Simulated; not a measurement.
This cell of hypothetical YSi (rock salt) is off equilibrium:

```xyz
4
Lattice="0.0000 5.7433 5.7433 2.8717 0.0000 2.8717 2.8717 2.8717 0.0000" Properties=species:S:1:pos:R:3 pbc="T T T"
Si     0.0000     0.0000     0.0000
Si     2.8717     2.8717     5.7433
Y      2.8139     2.9294     2.9294
Y      2.9294     5.6856     5.6856
```

All values below come from PBEsol (plane waves to 420 eV, PAW, scalar-relativistic). k mesh 7×14×14 (Γ-centred), Fermi-Dirac smearing 0.05 eV. Stress and pressure are positive under compression. With partly filled bands, energies and forces of such displacements shift with the k mesh and the smearing. YSi is run without spin polarisation. YSi was placed on the rocksalt prototype; in this space group it isn't among the measured cells at hand, so it is a hypothetical phase, unless it forms under other conditions. YSi was relaxed with its symmetry unable to fall.

Q: Predict the force on every atom, in eV/Å.

A: 
```csv
atom,Fx,Fy,Fz
Si1,0.000,0.000,0.000
Si2,0.000,0.000,0.000
Y3,0.414,-0.414,-0.414
Y4,-0.414,0.414,0.414
```

Q: What is the stress tensor (GPa)?

A: 
```
    0.4      0.0      0.0
    0.0      0.4      0.0
    0.0      0.0      0.4
```
The pressure, a third of the trace, is 0.4 GPa.

(For displaced atoms, the force is minus the slope of the energy, and its curvature is a force constant, which sets phonon frequencies.)
